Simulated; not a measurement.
Barrier materials for tunnel junctions

A short materials screen. For a tunnel junction or a leaky gate film, the slowest evanescent state at the electrodes' Fermi level sets the resistance.

The yardstick is MgO. The Fermi level is put at mid-gap. Of the planes computed for each crystal, the one with the slowest decay is listed. Wanted: the thickness for 6 decades of attenuation, and how many decades a 1.0 nm film gains over the reference.

### Data

Methods, by column: plane, in the cell as filed, gap, decay constant k, slowest state: r²SCAN, complex band structure, on cells taken as filed or relaxed beforehand.

Model: decades per nm = 2k × 10 Å/ln 10 = 8.686 k; thickness = 6/(decades per nm); extra decades of a 1.0 nm film = 1.0 × (row − reference).

| crystal | plane, in the cell as filed | gap on the mesh (eV) | k at mid-gap (1/Å) | planes computed | slowest state | decades per nm | thickness (nm) | decades beyond the reference |
|---|---|---|---|---|---|---|---|---|
| Rb2NaRhF6 (Fm-3m, cF40) | (001) | 2.43 | 0.501 | 1 | at Γ | 4.352 | 1.38 | 1.2 |
| Ga2AsP (R3m, hR4) | (101) | 1.46 | 0.089 | 1 | at Γ | 0.773 | 7.76 | −2.4 |
| MgO (rock salt), reference | (111) | 5.76 | 0.362 | 3 | at Γ | 3.144 | 1.91 | 0.0 |
| LiGaSi2O6 (C2/c, mS40) | (100) | 4.99 | 0.390 | 3 | at Γ | 3.388 | 1.77 | 0.2 |
| 4H-SiC | (111) | 2.60 | 0.218 | 1 | off Γ | 1.894 | 3.17 | −1.3 |
| LaGaO3 (R-3c, hR10) | (001) | 4.06 | 0.328 | 2 | at Γ | 2.849 | 2.11 | −0.3 |
| NaGaSi2O6 (C2/c, mS40) | (100) | 4.90 | 0.381 | 3 | at Γ | 3.309 | 1.81 | 0.2 |

Not checked to be the ambient phase: Rb2NaRhF6 (Fm-3m, cF40); LiGaSi2O6 (C2/c, mS40); LaGaO3 (R-3c, hR10); NaGaSi2O6 (C2/c, mS40). No claim is made that these are known or stable phases: Ga2AsP (R3m, hR4). Cells under pressure at the level used (negative: too large): Rb2NaRhF6 (Fm-3m, cF40) −4 GPa, LiGaSi2O6 (C2/c, mS40) −7 GPa, LaGaO3 (R-3c, hR10) −5 GPa, NaGaSi2O6 (C2/c, mS40) −7 GPa. Spin–orbit coupling is left out unless named; in separate runs it moves the gap by Rb2NaRhF6 (Fm-3m, cF40) −0.10 eV (r²SCAN), Ga2AsP (R3m, hR4) −0.09 eV (r²SCAN); no shift is given for LiGaSi2O6 (C2/c, mS40), LaGaO3 (R-3c, hR10), NaGaSi2O6 (C2/c, mS40).

### Worked example

For LaGaO3 (R-3c, hR10), step by step:

decades per nm: 8.686 × 0.328 = 2.849; thickness: 6/2.849 = 2.11 nm; decades beyond the reference: 1.0 × (2.849 − 3.144) = −0.3.

### Result

Ranking by decades per nm, highest first: Rb2NaRhF6 (Fm-3m, cF40) (4.352 ± 0.26), LiGaSi2O6 (C2/c, mS40) (3.388 ± 0.20) ≈ NaGaSi2O6 (C2/c, mS40) (3.309 ± 0.20) ≈ MgO (3.144 ± 0.19), LaGaO3 (R-3c, hR10) (2.849 ± 0.17), 4H-SiC (1.894 ± 0.11), Ga2AsP (R3m, hR4) (0.773 ± 0.046). The ± follows from allowances picked for this note (decay constant k 6 %), carried to first order and added in quadrature; ≈ joins neighbours closer than their two ± added in quadrature. On this figure 1 of 6 candidates do clearly better than the reference.

The usual expectation is that decay constant k rises with gap (in a two-band picture k at mid-gap grows as the square root of gap times mass). These rows show that weakly (rank correlation 0.36 over 7 rows); without Rb2NaRhF6 (Fm-3m, cF40) it is 0.83.

### Caveats

The gaps are the functional's own, as a rule smaller than measured ones, and k shrinks with them; planes not computed could decay more slowly; interface matching and symmetry filtering by the electrodes are not included. Where several phases of a formula are at hand, those over 0.1 eV/atom above the lowest were not drawn (by r²SCAN where it compared them, else by the largest value; a layered or molecular lowest phase counts only with a dispersion term); other phases could lie lower still. Crystals of Pb, Bi, Tl or Hg, those whose gap spin–orbit coupling moves by over 0.3 eV, and those of Te, I or Sb with no such test at hand were not drawn. Rows were sampled with a lean to familiar crystals, related or not, whatever their agreement with measurement; tables with many equal figures were not kept. Limits of the draw: gap over 1 eV, no layered crystals, primitive or conventional cells alone; no unfamiliar magnets, and cubic perovskites only if shown or known to be stable. As a rule kept out of such tables: 4f compounds, open-shell compounds run without a Hubbard term, cells found unstable in the tests at hand, cells close to a higher symmetry, and runs set to a pressure or over 12 % in volume from the crystal's fullest run.
